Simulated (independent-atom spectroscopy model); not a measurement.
Simulated ion backscattering from a thin film (Rutherford cross sections with L'Ecuyer screening, mean atomic weights, no energy loss or resonances); ideal resolution, and atoms about as light as the ion give no peak. Conditions: 0.2 MeV ¹H ions, scattering angle 165°.

Task: Which composition gives this spectrum?

```
energy (keV)  relative intensity
       173.7                12.5
       186.3                42.9
       191.5               100.0
```

In this model the signal per atom, relative to the largest, is 0.125 for the peak at 173.7, 0.429 for the peak at 186.3, 1.00 for the peak at 191.5.

A. ZrFeSi
B. Zr₆Fe₁₆Si₇
C. Zr₂Fe₃Si
D. Zr₄Fe₄Si₇

Result: A. Assignments: 173.7 Si, 186.3 Fe, 191.5 Zr. Intensity over signal per atom gives Si 12.5/0.125 ≈ 100, Fe 42.9/0.429 ≈ 100, Zr 100.0/1.00 ≈ 100, in the ratio 1 : 1 : 1.
